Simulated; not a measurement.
ScAlN2 (P3m1), relaxed with r²SCAN (plane waves, PAW): a = b = 3.323 Å, c = 5.169 Å, α = β = 90.00°, γ = 120.00°.

| Item | Result |
|---|---|
| gap (eV) | 3.60 |
| ΔH_f (eV/atom) | -1.65 |
| electron conductivity mass (mₑ), conduction band minimum at H | 0.80 |

Q: The same phase is relaxed and computed with PBE in the same code. What are the cell and these values now?

A: a = b = 3.3397 Å, c = 5.1975 Å, α = β = 90.00°, γ = 120.00°.

* **gap (eV)**: 3.15
* **ΔH_f (eV/atom)**: -1.40
* **electron conductivity mass (mₑ)**: 0.30. The conduction band minimum is now at Γ instead of H, so this is the mass of another valley.

Typed or built starts, not in the databases checked: ScAlN2, P3m1 (Sc on 1b, N on 1b, Al on 1c, N on 1c). All cells were relaxed under the symmetry of their starts (and spin orders); stability against distortions was not tested throughout. Named crystals with no word on spin ran without spin polarisation.

Potentials: the earlier of the program's two PAW sets. The files were generated under PBE; for other functionals the program regenerates the frozen cores, and for LDA and PBEsol the local potential too.

The program is a plane-wave DFT code.

Formation energies count from the lowest solids of the elements computed at the same level, not from gases.
